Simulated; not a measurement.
As₂S₃:
```
CELL_PARAMETERS angstrom
      0.01139     8.96902     0.00000
      5.81507     0.00000     0.00000
     -2.41991    -2.05378   -10.11331
ATOMIC_POSITIONS crystal
  As 0.64123 0.60325 0.67521
  As 0.35877 0.39675 0.32479
  As 0.82836 0.17599 0.83334
  As 0.17164 0.82401 0.16666
  As 0.32560 0.61972 0.83038
  As 0.67440 0.38028 0.16962
  As 0.13986 0.06277 0.67190
  As 0.86014 0.93723 0.32810
  S  0.07774 0.09295 0.87353
  S  0.92226 0.90705 0.12647
  S  0.87776 0.49020 0.75349
  S  0.12224 0.50980 0.24651
  S  0.37639 0.24110 0.74703
  S  0.62361 0.75890 0.25297
  S  0.72990 0.93641 0.63160
  S  0.27010 0.06359 0.36840
  S  0.22968 0.69392 0.62876
  S  0.77032 0.30608 0.37124
  S  0.57455 0.74010 0.87521
  S  0.42545 0.25990 0.12479
```

Relaxed with r²SCAN. Special points in fractions of this cell's reciprocal vectors: Γ (0.000, 0.000, 0.000); X (0.500, 0.000, 0.000); Y (0.000, 0.500, 0.000); Z (0.000, 0.000, 0.500); R2 (-0.500, -0.500, 0.500); T2 (0.000, -0.500, 0.500); U2 (-0.500, 0.000, 0.500); V2 (0.500, -0.500, 0.000).

### Question
List the band energies nearest the valence-band maximum at these points for plane-wave PAW r²SCAN.

### Answer
In eV from the valence-band maximum; about four levels below and three above (degenerate sets whole), none deeper than 8.9 eV; points with the same levels are listed once.

| k | below | above |
|---|---|---|
| Γ | -0.55 -0.54 -0.45 0.00 | 2.48 2.67 2.84 |
| X | -0.48 -0.48 -0.26 -0.25 | 2.55 2.56 2.71 |
| Y | -0.67 -0.53 -0.30 -0.20 | 2.34 2.40 2.74 |
| Z | -0.57 -0.39 -0.33 -0.26 | 2.55 2.85 2.94 |
| R2 | -0.69 -0.58 -0.53 -0.46 | 2.30 2.63 2.77 |
| T2 | -0.67 -0.51 -0.30 -0.20 | 2.39 2.40 2.72 |
| U2 | -0.50 -0.46 -0.39 -0.37 | 2.59 2.66 2.76 |
| V2 | -0.66 -0.59 -0.55 -0.48 | 2.22 2.62 2.75 |

Space group P-1. The first step of the workflow began from a Materials Project structure, measured or hypothetical; the Crystallography Open Database files this formula in space group No. 2, but the cells were not matched. Its standing as an ambient phase is unchecked. The r²SCAN relaxation kept the symmetry of its start; whether a distortion lowers the energy is not shown. A crystal of weakly bound layers computed without a dispersion correction: the cell and the soft elastic constants depend strongly on that. Scalar-relativistic: spin–orbit coupling is off unless named, which matters more the heavier the elements.

Potentials: the later of the program's two PAW sets.
